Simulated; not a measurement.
Pd (simple cubic, Pm-3m) at seven volumes, plane-wave PAW PBEsol, scaled uniformly. One row is withheld.

| V (Å³/atom) | P (GPa) |
|---|---|
| 15.363 | 17.86 |
| 15.870 | ? |
| 16.376 | 4.88 |
| 16.883 | 0.00 |
| 17.389 | -4.07 |
| 17.896 | -7.43 |
| 18.402 | -10.17 |

Problem. Fit the shown pressures and predict the withheld one.

Solution. P = (3/2)B₀(x^(7/2) − x^(5/2))[1 + (3/4)(B′ − 4)(x − 1)] with x = (V₀/V)^(2/3). Least squares on the six rows gives V₀ = 16.882 Å³/atom, B₀ = 148 GPa, B′ = 5.24. At V = 15.870, x = 1.0421 and P = 10.76 GPa. The run itself gave 10.74 GPa.

The cell is a constructed one: a structure type filled with these elements; neither database checked (COD, Materials Project) lists it. It is not the phase usual at ambient conditions (space group No. 225). The PBEsol relaxation kept the symmetry of its start. At this level the phase is mechanically unstable. The run is not spin-polarised.

Potentials: the earlier of the program's two PAW sets. The files were generated under PBE; for other functionals the program regenerates the frozen cores, and for LDA and PBEsol the local potential too.
